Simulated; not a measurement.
**Profile along the Te–Pb line in PbTe (rock salt)**

PbTe (rock salt)

```xyz
8
Lattice="12.9775 0.0000 0.0000 0.0000 4.5893 0.0000 0.0000 0.0000 4.5893" Properties=species:S:1:pos:R:3 pbc="T T T"
Te     8.1110     3.4419     3.4419
Te     4.8666     1.1473     1.1473
Te    11.3553     1.1473     1.1473
Te     1.6222     3.4419     3.4420
Pb    11.3552     3.4419     3.4426
Pb     1.6223     1.1473     1.1467
Pb     8.1111     1.1473     1.1480
Pb     4.8665     3.4419     3.4413
```

Fields along a shortest Te–Pb line of a {100} plane (3.24 Å), from Te to Pb, interpolated on the slice's grid (step about 0.2 Å). Computed with r2SCAN+rVV10 (plane waves to 500 eV, PAW, scalar-relativistic). k mesh 3×7×7. Near the nuclei the fields are pseudised (PAW); where an atom keeps semicore shells as valence, they peak there. PbTe was relaxed with its symmetry unable to fall. Spin-orbit coupling is left out, though Pb and Te are heavy. The relaxation of PbTe began in Pnma and ended in this group.

| distance from Te (Å) | valence electron density (e/Å³) | electron localisation function | density of the highest valence band (e/Å³) | density of the lowest conduction band (e/Å³) |
|---|---|---|---|---|
| 0.00 | 17.57 | x | 0.000 | 0.003 |
| 0.16 | 15.92 | x | 0.000 | 0.004 |
| 0.32 | 11.71 | x | 0.001 | 0.006 |
| 0.49 | 6.80 | x | 0.005 | 0.008 |
| 0.65 | 2.93 | 0.29 | 0.013 | 0.010 |
| 0.81 | 1.14 | 0.45 | 0.019 | 0.010 |
| 0.97 | 0.65 | 0.54 | 0.020 | 0.008 |
| 1.13 | 0.45 | 0.63 | 0.017 | 0.006 |
| 1.30 | 0.31 | 0.66 | 0.012 | 0.005 |
| 1.46 | 0.23 | 0.56 | 0.008 | 0.005 |
| 1.62 | 0.20 | 0.38 | 0.005 | 0.006 |
| 1.78 | 0.20 | 0.27 | 0.004 | 0.007 |
| 1.94 | 0.26 | 0.27 | 0.004 | 0.009 |
| 2.11 | 0.41 | 0.34 | 0.006 | 0.011 |
| 2.27 | 0.74 | 0.41 | 0.009 | 0.009 |
| 2.43 | 1.47 | 0.41 | 0.012 | 0.005 |
| 2.59 | 2.79 | 0.29 | 0.014 | 0.001 |
| 2.75 | 4.72 | x | 0.014 | 0.004 |
| 2.92 | 7.09 | x | 0.011 | 0.008 |
| 3.08 | 9.34 | x | 0.008 | 0.005 |
| 3.24 | 10.33 | x | 0.006 | 0.000 |

x: too close to a nucleus for the ELF to mean much. Band densities are of whole bands, smooth part only. They are of single bands of this eight-atom cell, into which the bands of the two-atom primitive cell are folded, so they lack the cubic symmetry: on the equivalent Te–Pb line along the long axis, the highest valence band has 0.025 e/Å³ at 0.65 Å from Te, against 0.013 here. The total density and the ELF nearly agree between the two lines.

Density on the Te–Pb line (3.24 Å) at its density minimum, 1.7 Å from Te: 0.19 e/Å³. ELF at that point: 0.3. ELF maximum in the middle third of the Te–Pb line: 0.66, 1.3 Å from Te.
